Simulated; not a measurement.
**YbAg₃ in the AuCu3-type structure**

The computed numbers are results of PBE, scalar-relativistic (no spin polarisation) in a plane-wave PAW code at 420 eV, Γ-centred 8×8×8 mesh, 0.05 eV Gaussian smearing; PAW files: the program's generated set soft_2.

```yaml
crystal:
  lattice:
    - [4.39607, 0.00000, 0.00000]
    - [0.00000, 4.39607, 0.00000]
    - [0.00000, 0.00000, 4.39607]
  atoms:
    - { symbol: Yb, position: [0.00000, 0.00000, 0.00000] }
    - { symbol: Ag, position: [0.00000, 0.50000, 0.50000] }
    - { symbol: Ag, position: [0.50000, 0.50000, 0.00000] }
    - { symbol: Ag, position: [0.50000, 0.00000, 0.50000] }
```

The structure was built from a prototype; whether the compound forms in it isn't claimed.

The run above is the reference. The same cell was run again with other input settings; several of them aren't fit for production, so the rows show the settings' effect and aren't properties of the material.

```tsv
keys changed	outcome	ΔE (meV/atom)	P (GPa)	gap on the mesh (eV)	cell moment (μB)	largest force component (eV/Å)	SCF iterations	rough core-seconds	new warnings
none (reference)	converged	0.0	0.0	metal	–	0.000	–	–	–
kpoints.mp_grid.grid: [8, 8, 8] → [12, 12, 12]; scf.mixing.preconditioner: "local_kerker"	converged	0.6	0.0	metal	–	0.000	16	29	–
basis.ecutwfc: 420 → "500 eV"	converged	-1.6	0.0	metal	–	0.000	10	17	–
hamiltonian.hubbard: {"sites": [{"species": "Ag", "l": "d", "u_eff": 5.0}], "double_counting": "amf"}; basis.ecutwfc: 420 → "200 eV"	converged	–	12.1	metal	–	0.000	10	6	cutoff below recommended; filled band counts differ across k points
hamiltonian.hubbard: {"sites": [{"species": "Ag", "l": "d", "u_eff": 8.0}], "double_counting": "fll"}; scf.convergence.dr2_threshold: 0.0001; hamiltonian.xc: "pbe" → "r2scan"	converged	–	2.2	metal	–	0.000	14	27	cutoff below recommended; filled band counts differ across k points; force scf threshold loose; stress scf threshold loose
basis.ecutwfc: 420 → "18.4 Ry"; scf.initial_density.chi_scale: 0.0	converged	1260.5	-0.1	metal	–	0.000	10	5	cutoff below recommended
scf.occupations.width: 0.05 → null; scf.occupations.method: "gaussian" → "tetrahedron"; kpoints.mp_grid.shift: [0.5, 0.5, 0.5]; scf.mixing.preconditioner: "resta"	converged	0.1	0.1	metal	–	0.000	14	8	band table not solved further; tetrahedron derivatives may miss energy slope
scf.n_extra_bands: 32	converged	0.0	0.0	metal	–	0.000	9	10	–
```

ΔE is the energy with the smearing extrapolated to zero. It is left out where the change alters the Hamiltonian or the spin treatment. The varied runs start from atomic densities (corrected by the program's trained start where that serves), with the default search for lower states unless a row changes it.

(1) What happens with these changes: hamiltonian.dispersion: "d3bjatm"?

Answer:

(1) outcome converged, P (GPa) -3.1, gap on the mesh (eV) metal, largest force component (eV/Å) 0.000, SCF iterations 10, rough core-seconds 14.

The pair part of a dispersion correction pulls inward (a three-body part mostly pushes out), and in metals and ionic crystals with large ions it often overbinds.

1 further run (cut off, refused for memory, with changed atoms or starts, or in doubt) is left out.

Of the reference: Without a U the 4f levels of Yb lie too near the Fermi level, so their share of the states there, and what hangs on it, is overstated. No spin–orbit coupling, a notable omission for heavy elements. Spin polarisation wasn't allowed in this run, so with an open shell this may not be the ground state.

Hardware used for the timed runs behind this: 2 threads of Arm Neoverse V2. The hosts were shared with other jobs. The program was a development build.
